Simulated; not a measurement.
A geometry of ZnAu away from equilibrium: step 2 of the relaxation of a relaxed ZnAu cell displaced along its unstable phonon at q = (½, 0, 0) of its primitive reciprocal cell (42i cm⁻¹), largest move 0.15 Å. All values below come from PBE (plane waves to 420 eV, PAW, scalar-relativistic). Γ-centred k-mesh 5×10×6 on the run's cell (coarser than for final values), Fermi–Dirac smearing 0.05 eV.

```xyz
8
Lattice="7.7731 0.0044 0.0000 -1.9414 3.3625 0.0000 0.0000 0.0000 5.6292" Properties=species:S:1:pos:R:3:forces:R:3 pbc="T T T" free_energy=-65874.219 pressure_GPa=0.1
Zn    -0.1720    -0.0993    -0.0840   -0.1801   -0.1040   -0.0258
Zn     4.0585     0.1015     0.0840    0.1801    0.1040    0.0258
Zn     0.1720     0.0993     2.7305    0.1801    0.1040   -0.0258
Zn     3.7146    -0.0971     2.8986   -0.1801   -0.1040    0.0258
Au     0.0099     2.2474     1.1846    0.0250    0.0144   -0.1264
Au     3.8964     2.2496     1.6299    0.0250    0.0144    0.1264
Au     1.9353     1.1174     4.4445   -0.0250   -0.0144    0.1264
Au     5.8219     1.1196     3.9992   -0.0250   -0.0144   -0.1264
```

Positions in Å, forces in eV/Å, free energy of the cell in eV (comparable only within this code, potentials and settings). Largest force: 0.21 eV/Å, on Zn1, Zn2, Zn3, Zn4 (atoms numbered as listed); the geometry lies 0.11 eV/atom above the end of its relaxation.

No spin polarisation in the result.

The run could not lose the symmetry of its start, so the end can be a saddle point.

The end of the path is a generated cell of ZnAu: the first start was made by placing the elements on the sites of a structure type, and the end was not matched to a known phase here, so it may be hypothetical. Known forms of ZnAu include space group No. 221.
